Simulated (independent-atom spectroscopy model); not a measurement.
**Li₂FePCO₇: X-ray fluorescence**

Material: Li₂FePCO₇, density 2.76 g/cm³ (from a DFT-relaxed cell). Calculated with the Sherman equation for a thick sample under monochromatic light: primary fluorescence only, ideal detector. Only a fixed set of main lines is modelled (Kα, Kβ; from Sc Lℓ, Lη, Lα, Lβ1-4,6,15, Lγ1-3; from Gd Mα and Mβ, which are rough), and Siegbahn partners within 80 eV are merged at their weighted mean. Lines under 1 keV or 0.3 % are left out.

Input settings:

```yaml
task: "xrf"
elements: ["Li", "Fe", "P", "C", "O"]
counts: [2, 1, 1, 1, 7]
density: 2.76   # g/cm^3
photon_energy: 59.54   # keV
incidence_angle: 30   # deg
take_off_angle: 60   # deg
```

Conditions: 59.54 keV photons, incidence 30°, take-off 60° from the surface.

| energy (keV) | assignment | relative intensity | depth (μm) |
| --- | --- | --- | --- |
| 6.400 | Fe Kα1,2 | 100.0 | 62 |
| 7.058 | Fe Kβ1,3 | 17.6 | 82 |

The depth is the 1/e sampling depth of each line in this geometry.

No peak is listed for Li, P, C, O: its lines are not excited, lie outside the range or fall under the cut.
